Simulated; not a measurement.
VO2:
```yaml
crystal:
  lattice:
    - [9.26071, 0.00000, 0.00000]
    - [0.00000, 2.81058, 0.00000]
    - [0.00000, 0.00000, 4.80155]
  atoms:
    - { symbol: V, position: [0.63705, 0.25000, 0.41571] }
    - { symbol: V, position: [0.36295, 0.75000, 0.58429] }
    - { symbol: V, position: [0.86295, 0.75000, 0.91571] }
    - { symbol: V, position: [0.13705, 0.25000, 0.08429] }
    - { symbol: O, position: [0.52199, 0.75000, 0.28716] }
    - { symbol: O, position: [0.47801, 0.25000, 0.71284] }
    - { symbol: O, position: [0.97801, 0.25000, 0.78716] }
    - { symbol: O, position: [0.02199, 0.75000, 0.21284] }
    - { symbol: O, position: [0.23147, 0.75000, 0.87028] }
    - { symbol: O, position: [0.76853, 0.25000, 0.12972] }
    - { symbol: O, position: [0.26853, 0.25000, 0.37028] }
    - { symbol: O, position: [0.73147, 0.75000, 0.62972] }
```
The run is spin-polarised; directions of the spins, atom by atom: ↑ ↑ ↑ ↑ 0 0 0 0 0 0 0 0.

Relaxed with PBEsol. Special points in fractions of this cell's reciprocal vectors: Γ (0.000, 0.000, 0.000); X (0.500, 0.000, 0.000); S (0.500, 0.500, 0.000); Y (0.000, 0.500, 0.000); Z (0.000, 0.000, 0.500); U (0.500, 0.000, 0.500); R (0.500, 0.500, 0.500); T (0.000, 0.500, 0.500).

Q: List the band energies nearest the Fermi level at these points for DFT-PBEsol with PAW potentials.

A: In eV from the Fermi level; about four levels below and three above (degenerate sets whole), none deeper than 8.9 eV; points with the same levels are listed once.

```
k                      below                above
---  -----------------------  -------------------
Γ ↑  -0.05 -0.01 -0.01 -0.01       0.40 0.54 0.79
X ↑  -0.28 -0.28 -0.05 -0.05  0.28 0.28 0.60 0.60
S ↑  -0.27 -0.27 -0.27 -0.27  0.58 0.58 0.58 0.58
Y ↑  -0.46 -0.46 -0.13 -0.13  0.58 0.58 0.59 0.59
Z ↑  -0.18 -0.18 -0.07 -0.07  0.37 0.37 0.86 0.86
U ↑  -0.32 -0.32 -0.26 -0.26  0.14 0.14 0.17 0.17
R ↑  -0.11 -0.11 -0.11 -0.11  0.51 0.51 0.51 0.51
T ↑  -0.17 -0.17 -0.07 -0.07  0.50 0.50 0.59 0.59
Γ ↓  -2.71 -2.31 -2.30 -2.24       0.37 0.62 0.72
X ↓  -2.64 -2.64 -2.54 -2.54  0.59 0.59 0.79 0.79
S ↓  -3.39 -3.39 -3.39 -3.39  0.73 0.73 0.73 0.73
Y ↓  -3.64 -3.64 -3.23 -3.23  0.62 0.62 0.79 0.79
Z ↓  -2.86 -2.86 -2.83 -2.83  0.64 0.64 0.72 0.72
U ↓  -2.86 -2.86 -2.50 -2.50  0.62 0.62 0.64 0.64
R ↓  -2.99 -2.99 -2.99 -2.99  0.88 0.88 0.88 0.88
T ↓  -3.06 -3.06 -2.93 -2.93  0.84 0.84 0.89 0.89
```

Space group Pnma. The workflow started from a Materials Project entry (that database holds measured and hypothetical structures alike); the Crystallography Open Database copy checked does not list it. COD files the formula under space group No. 10, 12, 14, 136. Whether it is the stable phase at ambient conditions was not checked. The PBEsol relaxation kept the symmetry of its start; its stability against distortions is not shown here. Spin order of the final state: ferromagnetic, chosen from 4 collinear starts compared on coarse meshes (ties went to the first, and starts can fall back to one state), not a proven ground state. No Hubbard U is applied. The compound may be a true metal, but semilocal functionals without U, or a wrong spin order, can also close a gap.

Potentials: the later of the program's two PAW sets.
